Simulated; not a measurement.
Fe$_{2}$O$_{3}$:
```xyz
10
Lattice="2.5484 1.4713 4.5925 -2.5484 1.4713 4.5925 0.0000 -2.9426 4.5925" Properties=species:S:1:pos:R:3 pbc="T T T"
Fe     0.0000     0.0000     4.8925
Fe     0.0000     0.0000     1.9962
Fe     0.0000     0.0000     8.8849
Fe     0.0000     0.0000    11.7813
O     -0.9921     1.4713     8.0369
O     -0.7782    -1.5948     8.0369
O      1.7702     0.1235     8.0369
O      0.9921    -1.4713     5.7406
O      0.7782     1.5948     5.7406
O     -1.7702    -0.1235     5.7406
```
The run is spin-polarised.

Relaxed with r²SCAN. Signs of the starting moments, in the order of the atoms: + + + + + + + + + +.

Question: Give charges and volumes of the independent atoms from Bader basins, r²SCAN (plane waves, PAW).

Answer: 

```
atom  Bader charge (e)  Bader volume (Å³)
----  ----------------  -----------------
Fe1              +1.88                7.8
O5               -1.26               12.0
```

Space group R-3c (corundum). The r²SCAN relaxation kept the symmetry of its start. The final state is ferromagnetic, chosen from 2 collinear starts compared on coarse meshes (neither start was antiferromagnetic, and both ended ferromagnetic), not a proven ground state. Textbook magnetic order: antiferromagnetic. The program gave a warning on the electronic state, which may not be the lowest. No Hubbard U is applied.

Potentials: the later of the program's two PAW sets.
